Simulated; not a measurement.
Input:

Input:
```yaml
crystal:
  lattice:
    - [2.9480786411, 0.0, 0.0]
    - [0.0, 2.9480786411, 0.0]
    - [0.0, 0.0, 2.9480786411]
  atoms:
    - { symbol: Cr, position: [0.0, 0.0, 0.0] }
    - { symbol: Cr, position: [0.5, 0.5, 0.5] }
kpoints:
  mp_grid: { grid: [14, 14, 14] }
  band_path:
    path:
      - [[0.0, 0.0, 0.0], [0.0, 0.5, 0.0], [0.5, 0.5, 0.0], [0.0, 0.0, 0.0], [0.5, 0.5, 0.5], [0.0, 0.5, 0.0]]  # Γ-X-M-Γ-R-X
      - [[0.5, 0.5, 0.5], [0.5, 0.5, 0.0]]  # R-M
    npoints: 18
hamiltonian:
  xc: r2scan
  dispersion: d4
  pseudopotentials: { paw: { folder: ./paw }, kind: paw }
magnetization: { spin_polarized: true }
scf:
  n_extra_bands: 11
  convergence: { dr2_threshold: 0.0000000001 }
  occupations: { method: gaussian, width: 0.1 }
checkpoint: { write: metal.run }
output:
  forces: true
  stress: true
  eigenvalues: true
  cutoff_correction: 700 eV
  dos:
    e_range: [-15.0, 12.0]
    de: 0.05
    nscf_kmesh: { grid: [21, 21, 21] }
    projected: { site_lists: { cell: [Cr] } }
```

Output (shortened):

```
Pseudopotential: Cr, paw, valence charge 14
Functional definition: r2SCAN
Crystal: 2 atoms, lattice volume = 25.622 Å³
Basis set: ecut = 500 eV, 619 PW (Γ), exchange–correlation on 96×96×96 points (64 copies of the dense FFT grid, shifted against one another)
Bands: 25, of which v1, the nominal top of the filled ones, is band 14 counted from 1 (13 counted from 0)
Symmetry: 48 space group operations
Space group: Pm-3m (ITA 221), of the structure as read, at distance tolerance 2.9e-5 Å
k-points: 120 of 2744
spin-down is spin-up translated by (0.5, 0.5, 0.5) …
SCF iter   1: F=—  HF=-6767.839634 eV  |F-HF|=—  |Δ(HF+E_count)|=         —  Δρ=1.00e-1 (↑1.00e-1 ↓1.00e-1)  dr2=8.02e0  dr2_τ=2.48e-2  dr2_m=1.70e-1  M=0.000 μB ∫|m|=4.338 μB  β_m=0.30  ethr=3.10e-3  ⟨swp⟩=4.9  Hψ=10688  notcnv=0
Mixer restart at iter 1: flushing history
preconditioner: auto → none
SCF iter   2: F=—  HF=-6765.996677 eV  |F-HF|=—  |Δ(HF+E_count)|=    1.84e0  Δρ=5.54e-2 (↑5.54e-2 ↓5.54e-2)  dr2=2.70e0  dr2_τ=2.47e-2  dr2_m=2.21e-2  M=0.000 μB ∫|m|=4.542 μB  β_m=0.30  ethr=3.10e-3  ⟨swp⟩=2.9  Hψ=6333  notcnv=0  defer=558  κ⁻¹=1.0e0(r=1)
SCF iter   3: F=—  HF=-6765.628414 eV  |F-HF|=—  |Δ(HF+E_count)|=   3.68e-1  Δρ=2.19e-2 (↑2.19e-2 ↓2.19e-2)  dr2=1.48e-1  dr2_τ=3.38e-3  dr2_m=4.67e-2  M=0.000 μB ∫|m|=4.754 μB  β_m=0.30  ethr=3.10e-3  ⟨swp⟩=2.3  Hψ=5529  notcnv=0  defer=558  κ⁻¹=1.5e-2(r=2)
SCF iter   4: F=—  HF=-6765.667245 eV  |F-HF|=—  |Δ(HF+E_count)|=         —  Δρ=2.48e-2 (↑2.48e-2 ↓2.48e-2)  dr2=2.82e-2  dr2_τ=4.05e-3  dr2_m=1.23e-1  M=0.000 μB ∫|m|=5.088 μB  β_m=0.30  ethr=5.28e-4  ⟨swp⟩=2.7  Hψ=5002  notcnv=0  defer=566
Mixer restart at iter 4: flushing history
SCF iter   5: F=—  HF=-6765.662593 eV  |F-HF|=—  |Δ(HF+E_count)|=   4.65e-3  Δρ=1.65e-2 (↑1.65e-2 ↓1.65e-2)  dr2=9.56e-3  dr2_τ=1.27e-3  dr2_m=5.73e-2  M=0.000 μB ∫|m|=5.087 μB  β_m=0.30  ethr=1.01e-4  ⟨swp⟩=2.1  Hψ=4511  notcnv=0  defer=556  κ⁻¹=1.0e0(r=1)
SCF iter   6: F=—  HF=-6765.675470 eV  |F-HF|=—  |Δ(HF+E_count)|=   1.29e-2  Δρ=7.56e-3 (↑7.56e-3 ↓7.56e-3)  dr2=4.31e-4  dr2_τ=3.35e-4  dr2_m=1.31e-2  M=0.000 μB ∫|m|=5.166 μB  β_m=0.30  ethr=3.41e-5  ⟨swp⟩=2.0  Hψ=5476  notcnv=0  defer=556  κ⁻¹=1.1e-1(r=2)
SCF iter   7: F=—  HF=-6765.679259 eV  |F-HF|=—  |Δ(HF+E_count)|=   3.79e-3  Δρ=2.55e-3 (↑2.55e-3 ↓2.55e-3)  dr2=7.87e-4  dr2_τ=4.99e-5  dr2_m=1.18e-3  M=0.000 μB ∫|m|=5.235 μB  β_m=0.30  ethr=1.54e-6  ⟨swp⟩=2.0  Hψ=5572  notcnv=0  defer=556  κ⁻¹=3.8e-3(r=3)
SCF iter   8: F=—  HF=-6765.678725 eV  |F-HF|=—  |Δ(HF+E_count)|=   5.34e-4  Δρ=1.26e-3 (↑1.26e-3 ↓1.26e-3)  dr2=2.01e-4  dr2_τ=1.20e-5  dr2_m=2.82e-4  M=0.000 μB ∫|m|=5.257 μB  β_m=0.30  ethr=1.54e-6  ⟨swp⟩=2.0  Hψ=3784  notcnv=0  defer=556  κ⁻¹=1.8e-3(r=4)
SCF iter  16: F=-6765.678840 eV  HF=-6765.678840 eV  |F-HF|=9.09e-13  |Δ(HF+E_count)|=  1.82e-11  Δρ=1.21e-7 (↑1.21e-7 ↓1.21e-7)  dr2=4.86e-12  dr2_τ=1.19e-13  dr2_m=1.71e-12  M=0.000 μB ∫|m|=5.284 μB  ethr=1.00e-12  ⟨swp⟩=6.1  Hψ=12886  notcnv=0
SCF 1 converged in 16 iterations: F = -6765.678840 eV  dr2 = 4.86e-12
Stability not checked (another_mixer)
NSCF: frozen V_eff on 110 k-points
spin-down is spin-up translated by (0.5, 0.5, 0.5) …
NSCF: frozen V_eff on 286 k-points
spin-down is spin-up translated by (0.5, 0.5, 0.5) …
SCF converged after 16 iterations
Magnetization: 0.0000 μB (14.0000 up, 14.0000 down)
Absolute magnetization: 5.2840 μB (∫|ρ↑−ρ↓|, with the PAW one-centre terms)
Spin contamination: 1.9646 ħ² per cell (⟨S²⟩ above its minimum at these occupations)
Per-site moments (μB) at R_I (Å): [(-2.4463440940835555, 1.0531582856630992), (2.4463440940835555, 1.0531582856630992)]
Free energy (F): -6765.678840 eV
Harris-Foulkes:  -6765.678840 eV  (|F-HF|=9.09e-13)
Internal energy: -6765.677417 eV  (E = F + TS)
E sigma→0 (E₀):  -6765.678129 eV
Entropy (-TS):   -0.001423 eV (-0.711 meV/atom)
Estimated correction to a cutoff of 700 eV: -0.003811 eV
Fermi energy:    17.556281 eV
--- Per-component energies (eV) ---
  E_band       = -374.243927
  E_kinetic    = 602.583378
  E_local      = -2387.223934  (includes V_loc(G=0)·N_el)
  E_nonlocal   = 90.609474
  E_hartree    = 1096.617107
  E_xc         = -222.745355
  E_vxc        = -326.944064  (∫ρ·V_xc dr)
  E_paw        = -2460.691486  (= ΣΔE_a)
  E_vpaw       = -568.900535  (= ΣTr[D̂ρ^β])
  E_aug_tail   = 0.000591  (compensation charges beyond the density's cutoff)
  E_vtau       = 22.396814  (kinetic-family band-sum trace: ∫τ·v_τ [+ j·A + Jᵃ·Aᵃ] dr)
  E_ewald      = -3484.004622
  E_disp       = -0.277916  (pairwise vdW)
  E_core_change = -0.544654  (= ΣΔE_core)
  E_smearing   = -0.001423  (= −TS)
  E_closure    =  0.000000  (closes the sum)
  Σ components = -6765.678840   (vs F -6765.678840, Δ=0.00e0)
  [band-id]    e_kinetic+e_local+e_nonlocal+2·e_hartree+e_vxc+e_vpaw+e_augmentation_tail+e_vtau = -374.244062   (vs E_band -374.243927, Δ=-1.35e-4)
--- Forces (eV/Å), atoms counted from 1 ---
  atom   1  Cr     0.00000000     0.00000000     0.00000000
  atom   2  Cr     0.00000000     0.00000000     0.00000000
  max |Σ_I F_I| component: 0.0 eV/Å
--- Stress (GPa, compression-positive) ---
        0.002187       0.000000       0.000000
        0.000000       0.002187       0.000000
        0.000000       0.000000       0.002187
  P = ⅓ Tr σ = 0.0022 GPa (0.022 kbar)
--- Band table (eV; the first three rows and the last of 240) ---
  k-point 0 ↑: bands = ["-58.4673", "-55.1724", "-28.5641", "-28.5641", "-28.5641", "-25.2252", "-25.2252", "-25.2252", "9.1574", "13.3849", "13.3849", "16.0161", "16.0161", "16.0161", "19.1551", "19.1551", "20.6895", "20.6895", "20.6895", "27.3230", …
  k-point 1 ↑: bands = ["-58.4666", "-55.1722", "-28.5694", "-28.5628", "-28.5628", "-25.2329", "-25.2257", "-25.2257", "9.2654", "13.4355", "13.4360", "15.9965", "15.9965", "16.0383", "19.0871", "19.1778", "20.5522", "20.5522", "20.6603", "26.7819", …
  k-point 2 ↑: bands = ["-58.4646", "-55.1714", "-28.5841", "-28.5592", "-28.5592", "-25.2543", "-25.2271", "-25.2271", "9.5835", "13.5765", "13.5847", "15.9424", "15.9424", "16.1020", "18.8891", "19.2371", "20.2049", "20.2049", "20.5771", "25.5371", …
  k-point 119 ↓: bands = ["-58.4307", "-55.1442", "-28.6467", "-28.6467", "-28.6467", "-25.3508", "-25.3508", "-25.3508", "14.1303", "14.1303", "14.1303", "16.1329", "16.1329", "16.1329", "17.9091", "17.9091", "20.6586", "20.6586", "26.8268", "26.8268", …
```

Cost: about 29 core-seconds (a rough figure) on shared cores.

Space group Im-3m (bcc (W type)). Symmetry was held in the r²SCAN+D4 relaxation, as lowered by the spin order. The run started spin-polarised, from site moments not shown in the input. Spin order of the final state: antiferromagnetic, chosen from 4 collinear starts compared on coarse meshes (ties went to the first, and starts can fall back to one state), not a proven ground state. Textbook magnetic order: a spin-density-wave antiferromagnet. Other orbital occupations within this spin state were not tried. For itinerant 3d metals, meta-GGAs of the SCAN family and hybrids are commonly reported to give too large moments. The pairwise dispersion correction was not fitted to metals. Point labels and valley counts follow the cell and symmetry of the run, lower than the named group.

Potentials: the earlier of the program's two PAW sets. The files were generated under PBE; for other functionals the program regenerates the frozen cores, and for LDA and PBEsol the local potential too.

The program is a plane-wave DFT code.
